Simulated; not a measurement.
**VBiO4 — Bi-209 NMR of the central transition**

Cell: a COD entry (listed for 566 K) whose atoms were relaxed with PBE, the cell held.

```
V Bi O
1.0
    -2.57350    2.57350    5.86080
     2.57350   -2.57350    5.86080
     2.57350    2.57350   -5.86080
V Bi O
2 2 8
Cartesian
  0.0000 2.5735 2.9304
  0.0000 0.0000 0.0000
  2.5735 0.0000 2.9304
  0.0000 0.0000 5.8608
  3.2908 1.2820 -2.0097
  3.8650 0.7173 0.9207
  -0.7173 1.2915 3.8511
  -1.2915 1.8562 6.7815
  1.8562 1.2915 4.9401
  1.2820 1.8562 2.0097
  0.7173 1.2820 -0.9207
  1.2915 0.7173 7.8705
```

Atom numbers follow the list; atoms alike are taken as one site, whose name carries the number of the first.

All values are calculated (DFT, PBE, plane waves and PAW, scalar-relativistic, 420 eV cutoff, Γ-centred 6×6×6 k-points, Fermi–Dirac smearing 0.02 eV), not measured.

Bi-209 has I = 9/2 and Q = -516.0 mb (Pyykkö 2018); at 11.7 T its Larmor frequency is ν₀ = 81.5 MHz (from the bare nuclear moment; shielding lowers the observed one by a per cent or two). Only the quadrupole interaction is simulated: positions count from each site's isotropic chemical shift, and J coupling is left out, as are shift anisotropy and dipolar coupling, which fast spinning averages.

(1) What does the Bi-209 spectrum (fast magic-angle spinning) show for each site?

Results:

(1) 

```
site         first shell  C_Q (MHz)     η  P_Q (MHz)  δ_QIS (ppm)  breadth (kHz)
  Bi  8 O at 2.44–2.49 Å      -10.4  0.00       10.4        -22.5           3.93
```

δ_QIS = −(ν_Q²/30ν₀²)[I(I+1) − 3/4](1 + η²/3) × 10⁶ ppm with ν_Q = 3|C_Q|/[2I(2I−1)]; it falls as 1/B₀² in ppm, and the breadth as 1/B₀ in kHz.

An axis of threefold or higher order runs through Bi, so V_zz lies along it and η is zero.

Spin–orbit coupling is left out, which by the program's warning shifts gradients at and beside heavy atoms such as Bi by some per cent, and by up to a factor of two. Newer work puts Q(²⁰⁹Bi) near −420 mb, which would lower these couplings by about a fifth.

Timing: the run behind this (12 atoms in its input) took 59 s of wall time on one thread of Arm Neoverse V1, with a peak memory of 0.66 GiB. Command: `dft run input.yaml --threads 1 --pin off --max-ram 3072MiB --backend cpu --events-out ev --progress --plain --runs-dir out`. The host was shared with other jobs. The program was a development build.
